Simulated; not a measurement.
YN (zinc blende, space group No. 216) under volume change, the unnamed program at the HSE06 level (PAW), scaled uniformly.

| V (Å³/atom) | E − E(relaxed) (meV/atom) | P (GPa) |
|---|---|---|
| 16.491 | ___ | ___ |
| 17.034 | 27.1 | 8.38 |
| 17.578 | 6.5 | 3.89 |
| 18.122 | 0.0 | 0.02 |
| 18.665 | 5.8 | -3.34 |
| 19.209 | ___ | ___ |
| 19.753 | 47.8 | -8.77 |

Q: Fill in the missing entries.

A: 
- 19.209, E − E(relaxed) (meV/atom): 22.1
- 19.209, P (GPa): -6.25
- 16.491, E − E(relaxed) (meV/atom): 64.1
- 16.491, P (GPa): 13.55

Q: What does a third-order Birch–Murnaghan fit give for V₀, B₀ and B′?

A: V₀ = 18.12 Å³/atom, B₀ = 120 GPa, B′ = 3.8.

Space group F-43m (zinc blende). The cell is a constructed one: a structure type filled with these elements; the Crystallography Open Database copy checked does not list it. COD files the formula under space group No. 225, so this cell is another polymorph or a model. Its standing as an ambient phase is unchecked. Symmetry was held in the HSE06 relaxation; its stability against distortions is not shown here. The run is not spin-polarised.

Potentials: the later of the program's two PAW sets.
